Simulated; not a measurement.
A distorted cell of ZrN (rock salt):

```
CELL_PARAMETERS angstrom
      0.00000     2.29309     2.29309
      2.29309     0.00000     2.29309
      2.29309     2.29309     0.00000
ATOMIC_POSITIONS crystal
  N  0.00000 0.00000 0.00000
  Zr 0.50000 0.50000 0.52837
```

Level of theory: r2SCAN (plane waves to 500 eV, PAW, scalar-relativistic). k mesh 14×14×14 (Γ-centred), Fermi-Dirac smearing 0.05 eV. The energy includes the smearing's −TS. Stress and pressure are positive under compression. With partly filled bands, energies and forces of such displacements shift with the k mesh and the smearing. ZrN is run without spin polarisation. ZrN was relaxed with its symmetry unable to fall.

Task: Predict the force on every atom, in eV/Å.

Result: 
```csv
atom,Fx,Fy,Fz
N1,0.679,0.679,0.000
Zr2,-0.679,-0.679,0.000
```

Task: Give the stress tensor in GPa and the pressure.

Result: 
```
    1.4     -0.3      0.0
   -0.3      1.4      0.0
    0.0      0.0      0.2
```
The pressure, a third of the trace, is 1.0 GPa.

Task: In it atom 2 sits (0.065, 0.065, 0.000) Å away from its relaxed site. What is its energy relative to the relaxed cell?

Result: 45 meV/cell.

(A displaced cell: forces are minus the slopes of the energy, force constants its curvatures, and phonons follow from these.)
